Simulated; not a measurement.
Volume change when a film turns to oxide

A comparison from first-principles data. When a metal or semiconductor film converts to its oxide, the product takes more or less room than the layer it consumed. Under 1 the scale is porous; far over 2 it tends to buckle or spall.

The yardstick is α-quartz SiO2. A film 10 nm thick converts fully, free to grow only along its normal.

### Data

Computed with a plane-wave PAW program, with an older set of its potentials. volume per atom: r²SCAN, relaxed cell; the element's atomic volume: r²SCAN, the element in its room-temperature structure; ΔH_f: r²SCAN, 0 K, against the elements in the same set-up, no fitted corrections.

The figures follow from the printed values by these rules: volume per host atom = V × atoms per host atom; ratio = product volume per host atom/element's volume; thickness = start × ratio.

```tsv
crystal	V (Å³/atom)	atoms per host atom	V of the element (Å³/atom)	ΔH_f (eV/atom)	product volume per host atom (Å³)	Pilling–Bedworth ratio	final thickness (nm)
MgO (rock salt)	9.31	2.000	22.58	−2.943	18.620	0.825	8.3
GeO2 (rutile)	9.32	3.000	22.81	−1.783	27.960	1.226	12.3
α-quartz SiO2, reference	12.62	3.000	20.17	−2.991	37.860	1.877	18.8
RuO2 (rutile)	10.40	3.000	13.51	−1.150	31.200	2.309	23.1
```

Spin–orbit coupling is left out unless named. ΔH_f counts from the lowest computed solid of each element, oxygen or nitrogen as a molecular crystal: Ge (Fd-3m), Mg (P6_3/mmc), O (C2/m, antiferromagnetic), Ru (P6_3/mmc), Si (Fd-3m).

### Worked example

The steps for RuO2:

- product volume per host atom: 10.40 × 3.000 = 31.200 Å³
- Pilling–Bedworth ratio: 31.200/13.51 = 2.309
- final thickness: 10 × 2.309 = 23.1 nm

### Result

By Pilling–Bedworth ratio (lowest first): MgO (0.825 ± 0.027), GeO2 (1.226 ± 0.041), α-quartz SiO2 (1.877 ± 0.062), RuO2 (2.309 ± 0.077). The ± follows from allowances picked for this note (volume per atom 1 %, element's atomic volume 1 %, 3 % for the model), carried to first order and added in quadrature; ≈ joins neighbours closer than their two ± added in quadrature.

Under 1: MgO. From 1 to 2: GeO2, α-quartz SiO2. Over 2: RuO2.

### Caveats

Grown layers are often amorphous and less dense than these crystals (thermal SiO2 exceeds the quartz figure). Phases over 50 meV/atom above the lowest one at hand were not drawn (by r²SCAN where it compared them, else by the largest value; a layered or molecular lowest phase counts only with a dispersion term); other phases could lie lower still. Rows are perfect crystals in the structures named, stable or not; films, defects and interfaces will differ. Rows were sampled with a lean to familiar crystals, related or not, whatever their agreement with measurement; tables with many equal figures were not kept. Limits of the draw: ΔH_f under −0.1 eV/atom, no layered crystals; for ΔH_f, runs without a dispersion term, no Mn, and elements whose lowest cell is their usual one. As a rule kept out of such tables: 4f compounds, open-shell compounds run without a Hubbard term, cells found unstable in the tests at hand, cells close to a higher symmetry, and runs set to a pressure or over 12 % in volume from the crystal's fullest run.
